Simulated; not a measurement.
The calculation used DFT PBE, scalar-relativistic, plane waves, PAW. Settings: cutoff 420 eV, Γ-centred meshes spaced at most about 0.3 Å⁻¹, and about 0.25 Å⁻¹ or finer for metals (2π included), Gaussian smearing. No spin polarisation.

These are static total energies at zero pressure.

Compare these two cells of Li2Hg, each relaxed at this level.

A.

```yaml
crystal:
  lattice:
    - [3.26151, 0.00000, 0.00000]
    - [-1.63075, 2.82455, 0.00000]
    - [0.00000, 0.00000, 13.60967]
  atoms:
    - { symbol: Li, position: [0.33333, 0.66667, 0.82041] }
    - { symbol: Li, position: [0.33333, 0.66667, 0.17959] }
    - { symbol: Li, position: [0.33333, 0.66667, 0.50000] }
    - { symbol: Li, position: [0.66667, 0.33333, 0.00000] }
    - { symbol: Hg, position: [0.66667, 0.33333, 0.33874] }
    - { symbol: Hg, position: [0.66667, 0.33333, 0.66126] }
```

B.

```yaml
crystal:
  lattice:
    - [-3.16948, 3.16948, 3.04104]
    - [3.16948, -3.16948, 3.04104]
    - [3.16948, 3.16948, -3.04104]
  atoms:
    - { symbol: Li, position: [0.66384, 0.16384, 0.82768] }
    - { symbol: Li, position: [0.16384, 0.33616, 0.50000] }
    - { symbol: Li, position: [0.33616, 0.83616, 0.17232] }
    - { symbol: Li, position: [0.83616, 0.66384, 0.50000] }
    - { symbol: Hg, position: [0.25000, 0.25000, 0.00000] }
    - { symbol: Hg, position: [0.75000, 0.75000, 0.00000] }
```

Task: Which would you expect to be lower, and how large is the difference?

Result: B is lower, by 85 meV/atom. A has space group P-6m2 (No. 187), 20.9 Å³/atom and no gap on its mesh; B has space group I4/mcm (No. 140), 20.4 Å³/atom and no gap. Counting all near atoms (those within 1.25 times the shortest distance at each site; a plus sign parts nearer from farther groups; a slash parts the counts of unlike sites), A has Li 12/6+6, Hg 6+6 and B has Li 5+6, Hg 10. Both come from invented guesses.

These runs have no spin–orbit coupling, which can matter for Hg. Cells relaxed within their symmetry can be saddle points.
